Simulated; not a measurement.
Ga$_{3}$Mo:
```
Ga3Mo
1.0
    3.91030     0.00000     0.00000
    0.00000     3.91030     0.00000
    0.00000     0.00000     3.91030
Ga Mo
3 1
Direct
  0.00000   0.50000   0.50000
  0.50000   0.50000   0.00000
  0.50000   0.00000   0.50000
  0.00000   0.00000   0.00000
```

Relaxed with PBEsol. Special points in fractions of this cell's reciprocal vectors: Γ (0.000, 0.000, 0.000); X (0.000, 0.500, 0.000); M (0.500, 0.500, 0.000); R (0.500, 0.500, 0.500).

List the band energies nearest the Fermi level at these points for plane-wave PAW PBEsol.

In eV from the Fermi level; about four levels below and three above (degenerate sets whole), none deeper than 8.9 eV; points with the same levels are listed once.

```csv
k,below,above
Γ,-2.59 -2.59 -2.59 -0.60 -0.60 -0.60,2.59 3.02 3.02
X,-3.29 -0.98 -0.53 -0.19,1.26 1.26 2.35
M,-5.80 -2.49 -2.49 -0.03,0.12 0.31 1.79
R,-5.54 -3.77 -3.77 -3.77,0.24 0.24 1.62
```

Space group Pm-3m (Cu3Au type). A made-up cell: these elements were put on the sites of a structure type; neither database checked (COD, Materials Project) lists it. Whether it is the stable phase at ambient conditions was not checked. The cell was relaxed with PBEsol under the symmetry of its start. At this level the phase is mechanically unstable. No spin polarisation was allowed. Spin–orbit coupling is left out wherever it is not named.

Potentials: the earlier of the program's two PAW sets. The files were generated under PBE; for other functionals the program regenerates the frozen cores, and for LDA and PBEsol the local potential too.
